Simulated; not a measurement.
# Hf2CuSb3 under pressure

Method: DFT PBEsol, scalar-relativistic, plane waves, PAW. Settings: 420 eV cutoff, 10×10×4 k-mesh, Gaussian smearing of 0.10 eV, no spin polarisation.

The relaxed crystal:

```
CELL_PARAMETERS angstrom
3.86086 0.00000 0.00000
0.00000 3.86086 0.00000
0.00000 0.00000 8.47368
ATOMIC_POSITIONS crystal
Hf 0.00000 0.50000 0.73846
Hf 0.50000 0.00000 0.26154
Cu 0.00000 0.00000 0.00000
Sb 0.50000 0.50000 0.00000
Sb 0.00000 0.50000 0.37836
Sb 0.50000 0.00000 0.62164
```

Cell and atoms are relaxed at each pressure within the symmetry of the start, at zero temperature, so transitions that lower the symmetry aren't seen. The k-mesh given is that at zero pressure and may differ at others.

Spin–orbit coupling is left out, which can shift energies with elements as heavy as these.

Task: Give the structure at 1 GPa.

Result:
```
CELL_PARAMETERS angstrom
3.84794 0.00000 0.00000
0.00000 3.84794 0.00000
0.00000 0.00000 8.45213
ATOMIC_POSITIONS crystal
Hf 0.00000 0.50000 0.73857
Hf 0.50000 0.00000 0.26143
Cu 0.00000 0.00000 0.00000
Sb 0.50000 0.50000 0.00000
Sb 0.00000 0.50000 0.37879
Sb 0.50000 0.00000 0.62121
```
It takes space group P-4m2 (No. 115, tetragonal). Conventional cell: a = 3.848 Å, b = 3.848 Å, c = 8.452 Å, α = 90.00°, β = 90.00°, γ = 90.00°. Around Hf (site symmetry 2mm) lie 7 Sb at 2.90 to 3.04 Å and 2 Cu at 2.93 Å. Around Cu (site symmetry -4m2) lie 4 Sb at 2.72 Å and 4 Hf at 2.93 Å. Sb (site symmetry -4m2) has 4 Cu at 2.72 Å and 4 Hf at 2.93 Å as nearest neighbours. Around Sb (site symmetry 2mm) lie 5 Hf at 2.90 to 3.04 Å.

Timing: 5 of the runs behind this (inputs of 6 atoms) took 3.4 to 8.7 min of wall time each (median 3.6 min), on one thread of Arm Neoverse V1 or Intel Xeon Platinum 8259CL (Skylake/Cascade Lake). For example: PBEsol cell relaxation, 8.7 min. Launch command: `dft run input.yaml --threads 1 --pin off --max-ram 2560MiB --backend cpu --events-out ev --progress --plain --runs-dir out`. The hosts were shared, and the program was a development build.
